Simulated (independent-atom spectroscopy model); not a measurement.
**Photoelectron survey of LaGa**

Material: LaGa, density 6.197 g/cm³ (from a DFT-relaxed cell). Peak areas are calculated for a homogeneous solid (computed cross sections, dipole angular factors, TPP-2M paths, tabulated binding energies of the elements, no chemical shifts). The TPP-2M gap parameter is set to 0, which shortens the paths if the solid is an insulator. At this photon energy non-dipole terms are ignored and TPP-2M is extrapolated. Listed are full shells bound by more than 14 eV, with kinetic energy above 150 eV and area above 1 % of the strongest (a doublet is listed only if both partners pass the cuts on binding and kinetic energy, and then whole if its stronger partner passes 1 %); Auger lines and the 2s levels of N, O and F are left out, and shallow levels are bands in real solids.

Conditions: photon energy 9251.7 eV, 60° between source and analyser.

```tsv
binding energy (eV)	assignment	relative intensity
16.8	La 5p3/2	1.1
19.3	La 5p1/2	0.64
34.3	La 5s	1.0
100.0	Ga 3p3/2	1.6
102.5	La 4d5/2	1.9
103.5	Ga 3p1/2	0.87
105.3	La 4d3/2	1.4
159.5	Ga 3s	3.3
196.0	La 4p3/2	6.9
205.8	La 4p1/2	4.0
274.7	La 4s	5.4
836.0	La 3d5/2	9.5
853.0	La 3d3/2	7.0
1116.4	Ga 2p3/2	10.9
1128.0	La 3p3/2	30.1
1143.2	Ga 2p1/2	6.0
1209.0	La 3p1/2	17.4
1299.0	Ga 2s	20.0
1362.0	La 3s	20.6
5483.0	La 2p3/2	100.0
5891.0	La 2p1/2	53.9
6266.0	La 2s	41.6
```
